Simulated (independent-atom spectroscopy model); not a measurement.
X-ray reflectivity of Al / Si

Model calculation of the specular X-ray reflectivity by Parratt recursion with Névot-Croce roughness and Henke factors; no beam divergence or background; θ is the grazing angle of incidence, not 2θ. Photon energy 10000 eV; layers from the top.

```csv
layer,density (g/cm³),thickness (nm),roughness of its top (nm)
Al,2.61,22,0.59
Si,2.33,substrate,0.36
```

```
θ (°)  log₁₀ R
 0.09    -0.01
 0.13    -0.01
 0.17    -0.03
 0.21    -0.79
 0.25    -1.51
 0.29    -1.73
 0.33    -2.05
 0.37    -2.41
 0.41    -2.54
 0.45    -2.67
 0.49    -2.95
 0.53    -3.16
 0.57    -3.20
 0.61    -3.33
 0.65    -3.58
 0.69    -3.72
 0.73    -3.73
 0.77    -3.86
 0.81    -4.10
 0.85    -4.20
 0.89    -4.20
 0.93    -4.33
 0.97    -4.57
 1.01    -4.65
 1.05    -4.63
 1.09    -4.76
 1.13    -5.01
 1.17    -5.08
 1.21    -5.04
 1.25    -5.17
 1.29    -5.44
 1.33    -5.50
 1.37    -5.44
 1.41    -5.57
 1.45    -5.87
 1.49    -5.92
 1.53    -5.84
 1.57    -5.97
 1.61    -6.30
 1.65    -6.35
```

The reflectivity stays below one half from 0.21° on. Away from its ends the grid shows 4 minima deeper than 0.02 in log₁₀ R, and log₁₀ R is -6.3 at 1.65°.
